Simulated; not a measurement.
Li$_{2}$O$_{2}$ (P6_3/mmc), relaxed with PBEsol (plane waves, PAW): a = 3.1228 Å, b = 3.1228 Å, c = 7.5649 Å, α = 90.00°, β = 90.00°, γ = 120.00°.

```
Property                         Result
-------------------------------  ------
gap (eV)                           2.20
ΔH_f (eV/atom)                    -1.42
B₀ by P(V) fit (GPa)               76.3
electron conductivity mass (mₑ)    0.90
```

The same phase is relaxed and computed with r²SCAN in the same code. What are the cell and these values now?

a = b = 3.112 Å, c = 7.594 Å, α = β = 90.00°, γ = 120.00°.

- gap (eV) = 2.83
- ΔH_f (eV/atom) = -1.51
- B₀ by P(V) fit (GPa) = 80.7
- electron conductivity mass (mₑ) = 0.89

Standing as an ambient phase not checked: Li2O2, P6_3/mmc (Li on 2a, Li on 2c, O on 4f). All cells were relaxed under the symmetry of their starts (and spin orders); stability against distortions was not tested throughout.

Potentials: the later of the program's two PAW sets.

The program is a plane-wave DFT code.

Formation energies count from the lowest solids of the elements computed at the same level, not from gases.
